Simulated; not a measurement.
According to DFT-PBE with PAW potentials, HfS in the hexagonal phase (P-6m2; Hf on 1a, S on 1f) relaxes to a = 3.397 Å, c = 3.453 Å. Hf has 6 nearest neighbours from 2.61 Å (trigonal prismatic); S has 6 nearest neighbours from 2.61 Å (trigonal prismatic). Its formation energy from the elements is -144 kJ/mol-atom, with no fitted shifts.

Electronic character: metallic (no gap).

The first step of the workflow began from a Materials Project structure, measured or hypothetical; the Crystallography Open Database copy checked does not list it. Its standing as an ambient phase is unchecked. The cell was relaxed with PBE under the symmetry of its start; its stability against distortions is not shown here. No spin polarisation was allowed. A small band overlap can be real or an error of a semilocal functional. The references are the lowest solids computed at this level, not always the standard phases. Spin–orbit coupling is left out wherever it is not named.

Potentials: the earlier of the program's two PAW sets.
